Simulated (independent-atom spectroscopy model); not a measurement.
# X-ray reflectivity of Ni / Cr / CdTe / Zr / GaN

Calculated: specular X-ray reflectivity by Parratt recursion with Névot-Croce roughness and Henke factors; no beam divergence or background; θ is the grazing angle of incidence, not 2θ. Photon energy 10000 eV; layers from the top.

| layer | density (g/cm³) | thickness (nm) | roughness of its top (nm) |
| --- | --- | --- | --- |
| Ni | 8.69 | 5.14 | 0.86 |
| Cr | 6.58 | 2.18 | 0.25 |
| CdTe | 5.69 | 3.16 | 0.14 |
| Zr | 5.86 | 29.9 | 0.41 |
| GaN | 6.15 | substrate | 0.38 |

| θ (°) | log₁₀ R |
| --- | --- |
| 0.07 | -0.02 |
| 0.09 | -0.03 |
| 0.11 | -0.04 |
| 0.13 | -0.04 |
| 0.15 | -0.05 |
| 0.17 | -0.06 |
| 0.19 | -0.07 |
| 0.21 | -0.09 |
| 0.23 | -0.11 |
| 0.25 | -0.14 |
| 0.27 | -0.27 |
| 0.29 | -0.40 |
| 0.31 | -0.48 |
| 0.33 | -0.59 |
| 0.35 | -0.67 |
| 0.37 | -0.77 |
| 0.39 | -0.89 |
| 0.41 | -1.01 |
| 0.43 | -1.13 |
| 0.45 | -1.27 |
| 0.47 | -1.43 |
| 0.49 | -1.57 |
| 0.51 | -1.73 |
| 0.53 | -1.91 |
| 0.55 | -2.09 |
| 0.57 | -2.24 |
| 0.59 | -2.40 |
| 0.61 | -2.56 |
| 0.63 | -2.69 |
| 0.65 | -2.76 |
| 0.67 | -2.84 |
| 0.69 | -2.94 |
| 0.71 | -3.01 |
| 0.73 | -3.05 |
| 0.75 | -3.12 |
| 0.77 | -3.24 |
| 0.79 | -3.35 |
| 0.81 | -3.41 |
| 0.83 | -3.51 |
| 0.85 | -3.66 |
| 0.87 | -3.77 |
| 0.89 | -3.80 |
| 0.91 | -3.84 |
| 0.93 | -3.92 |
| 0.95 | -3.94 |
| 0.97 | -3.90 |
| 0.99 | -3.89 |
| 1.01 | -3.92 |
| 1.03 | -3.94 |
| 1.05 | -3.92 |
| 1.07 | -3.91 |
| 1.09 | -3.95 |
| 1.11 | -3.99 |
| 1.13 | -4.01 |
| 1.15 | -4.02 |
| 1.17 | -4.05 |
| 1.19 | -4.12 |
| 1.21 | -4.18 |
| 1.23 | -4.22 |
| 1.25 | -4.25 |

The reflectivity stays below one half from 0.29° on. Away from its ends the grid shows 2 minima deeper than 0.02 in log₁₀ R, and log₁₀ R is -4.3 at 1.25°.
